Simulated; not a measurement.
SrAlSi:
```xyz
3
Lattice="4.2704 0.0000 0.0000 -2.1352 3.6983 0.0000 0.0000 0.0000 4.7350" Properties=species:S:1:pos:R:3 pbc="T T T"
Sr     0.0000     0.0000     0.0000
Al     2.1352     1.2328     2.3675
Si     0.0000     2.4655     2.3675
```

Relaxed with PBE. Special points in fractions of this cell's reciprocal vectors: Γ (0.000, 0.000, 0.000); M (0.500, 0.000, 0.000); K (0.333, 0.333, 0.000); A (0.000, 0.000, 0.500); L (0.500, 0.000, 0.500); H (0.333, 0.333, 0.500).

Question: List the band energies nearest the Fermi level at these points for DFT-PBE with PAW potentials.

Answer: In eV from the Fermi level; about four levels below and three above (degenerate sets whole), none deeper than 8.9 eV; points with the same levels are listed once.

| k | below | above |
|---|---|---|
| Γ | -1.72 -1.41 -1.41 -0.38 | 0.75 2.35 2.35 |
| M | -6.04 -2.20 -1.46 -0.64 | 1.39 2.74 2.97 |
| K | -5.77 -4.24 -1.02 -0.05 | 1.98 2.55 3.22 |
| A | -4.19 -1.06 -1.06 | 1.19 1.19 1.29 |
| L | -5.54 -2.53 -1.92 -1.24 | 0.77 3.71 4.85 |
| H | -5.85 -3.48 -1.65 -0.90 | 2.14 3.98 4.41 |

Space group P-6m2. The first step of the workflow began from a Materials Project structure, measured or hypothetical; the Crystallography Open Database copy checked does not list it. With Al and Si taken as one species the cell has the higher symmetry P6/mmm, so it may be an ordered model of a mixed-site phase. Its standing as an ambient phase is unchecked. The PBE relaxation kept the symmetry of its start; its stability against distortions is not shown here. Scalar-relativistic: spin–orbit coupling is off unless named, which matters more the heavier the elements.

Potentials: the later of the program's two PAW sets.
